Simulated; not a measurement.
NiO (nearly rock salt, space group No. 166), PBEsol (plane waves, PAW), all energies at zero smearing, with the estimated change up to a 700 eV cutoff added, with one set of potentials and settings (totals compare only within such a set). Cell of 4 atoms (2 O, 2 Ni): -12729.102 eV.

| element | reference phase | E (eV/atom) |
|---|---|---|
| O | C2/m, 4 atoms in the cell, spin-polarised | -558.3554 |
| Ni | Fm-3m, 1 atoms in the cell, spin-polarised | -5804.9762 |

Formation energy per atom, worked out: (-12729.102 − 2×(-558.3554) − 2×(-5804.9762))/4 = -0.610 eV/atom (-59 kJ per mol of atoms), at 0 K, without zero-point energy or fitted corrections.

Space group R-3m (nearly rock salt). The cell lies within 0.08 Å of space group Fm-3m (rock salt), so the lower symmetry may be a remainder of the relaxation or due to the spin order. Symmetry was held in the PBEsol relaxation, as lowered by the spin order. Magnetic state: antiferromagnetic, chosen from 3 collinear starts compared on coarse meshes (ties went to the first, and starts can fall back to one state), not a proven ground state. Textbook magnetic order: antiferromagnetic. No Hubbard U is applied. The references are the lowest solids computed at this level, not always the standard phases (solids in place of the gases).

Potentials: the later of the program's two PAW sets.
